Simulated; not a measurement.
# Notes on IClO

```
CELL_PARAMETERS angstrom
3.95577 0.00248 0.01556
0.00215 3.43266 0.00729
0.03093 0.01671 7.85347
ATOMIC_POSITIONS crystal
I 0.97077 0.48853 0.13441
I 0.47517 0.06344 0.87116
O 0.97018 0.99757 0.97784
O 0.53313 0.41191 0.03736
Cl 0.96338 0.97134 0.32650
Cl 0.47743 0.48412 0.66069
```

The numbers come from plane-wave PAW DFT: PBE, no spin polarisation, 420 eV, 5×5×3 (shifted by 0, 0, 0.5 steps) k points, fermi-dirac occupations (width 0.1 eV). Nothing was relaxed.

Task: Give the Bader charges.

Result: Bader charges in e: I +1.61 to +1.66, Cl -0.50, O -1.16 to -1.11. In the mean I gives up most and O takes most.

Task: What do density and ELF say about some of the short contacts?

Result: I–O at 1.79 Å: least valence density 1.27 e/Å³ and ELF 0.42 there. Cl–I at 2.19 Å: least valence density 0.90 e/Å³ and ELF 0.51 there. O–O at 2.28 Å: least valence density 0.34 e/Å³ and ELF 0.09 there. Both are smooth PAW fields, read partly inside the augmentation spheres.

Task: Is there a gap?

Result: It is a metal, with about 2.3 states/eV a cell as the mean within 0.25 eV of the Fermi level, mostly I p (56 %), Cl p (17 %) and O p (16 %).

Task: Is it stable against the elements?

Result: 1.68 eV an atom against the elements' usual phases (free molecules for gases, crystals otherwise, with no correction for O₂ or N₂), so at this geometry it isn't bound against them. Relaxing would lower it.

Task: Which atom feels the largest force, and which way?

Result: The largest is on Cl5: 7.05 eV/Å, components (0.56, 0.30, 7.02). It makes 134° with the line to a nearest neighbour, I1 at 2.25 Å, pointing away from it.

Origin: a strained cell with displaced atoms, so it need not be a known compound. Caveats: many states at the Fermi level without spin polarisation, so a magnetic state may lie lower; the k mesh is coarse if the cell is a metal; atoms or cell far from equilibrium.

Cost: the run behind this (6 atoms in its input) took 65 s (wall time) on 2 threads (processor not recorded). The program was a development build.
